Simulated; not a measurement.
Phonons of a relaxed structure of BP by density-functional perturbation theory (low response-accuracy setting, no LO–TO term) at Γ and zone-boundary points with q components 0 or ½ of the primitive reciprocal vectors. Calculation: r2SCAN (plane waves to 500 eV, PAW, scalar-relativistic). Γ-centred k-mesh 12×12×12, Fermi–Dirac smearing 0.05 eV. The values are rounded to 5 cm⁻¹; in metals and narrow-gap cells they move by 10 % and more with mesh and smearing.

```
CELL_PARAMETERS angstrom
      0.00000     2.26832     2.26832
      2.26832     0.00000     2.26832
      2.26832     2.26832     0.00000
ATOMIC_POSITIONS crystal
  P  0.75000 0.75000 0.75000
  B  0.00000 0.00000 0.00000
```

Space group F-43m (No. 216), zinc blende type.

Question: Is this structure dynamically stable at those wavevectors?

Answer: No instability shows at these points (nothing beyond 15i cm⁻¹, the threshold used here). Other wavevectors were not sampled, so this does not prove stability.

Question: Give the phonon wavenumbers.

Answer: 
```csv
q,wavenumbers (cm⁻¹; i marks imaginary)
Γ,"0 (×3), 820 (×3)"
"L (½, 0, 0)","235 (×2), 520, 770, 775 (×2)"
"X (½, ½, 0)","325 (×2), 540, 715 (×2), 800"
```

No spin polarisation in the result.
